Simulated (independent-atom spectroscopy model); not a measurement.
Simulated survey. Each area is atoms × Dirac-Hartree-Slater cross section × dipole angular factor (unpolarised light) × TPP-2M mean free path, with flat transmission and tabulated elemental binding energies, so there are no chemical shifts. The TPP-2M gap parameter is set to 0, which shortens the paths if the solid is an insulator. Listed are full shells bound by more than 14 eV, with kinetic energy above 150 eV and area above 1 % of the strongest (a doublet is listed only if both partners pass the cuts on binding and kinetic energy, and then whole if its stronger partner passes 1 %); Auger lines and the 2s levels of N, O and F are left out, and shallow levels are bands in real solids. Conditions: photon energy 1486.7 eV, 54.7° between source and analyser; density 10.539 g/cm³.

Q: Which composition gives this spectrum?

```csv
binding energy (eV),relative intensity
23.1,6.1
24.4,3.1
43.8,3.3
57.2,11.0
74.2,4.6
83.9,93.5
87.6,73.4
107.2,4.6
155.8,33.1
157.7,22.8
298.8,41.2
310.6,21.0
335.1,100.0
353.2,67.7
392.0,16.4
546.3,43.7
642.7,14.6
762.1,11.9
```

In this model the signal per atom, relative to the largest, is 0.412 for the peak at 298.8, 1.00 for the peak at 335.1.

A. YAu
B. Y₃Au₂
C. Y₂Au
D. YAu₃

A: A. Assignments: 23.1 Y 4p3/2, 24.4 Y 4p1/2, 43.8 Y 4s, 57.2 Au 5p3/2, 74.2 Au 5p1/2, 83.9 Au 4f7/2, 87.6 Au 4f5/2, 107.2 Au 5s, 155.8 Y 3d5/2, 157.7 Y 3d3/2, 298.8 Y 3p3/2, 310.6 Y 3p1/2, 335.1 Au 4d5/2, 353.2 Au 4d3/2, 392.0 Y 3s, 546.3 Au 4p3/2, 642.7 Au 4p1/2, 762.1 Au 4s. Intensity over signal per atom gives Y 41.2/0.412 ≈ 100, Au 100.0/1.00 ≈ 100, in the ratio 1 : 1.
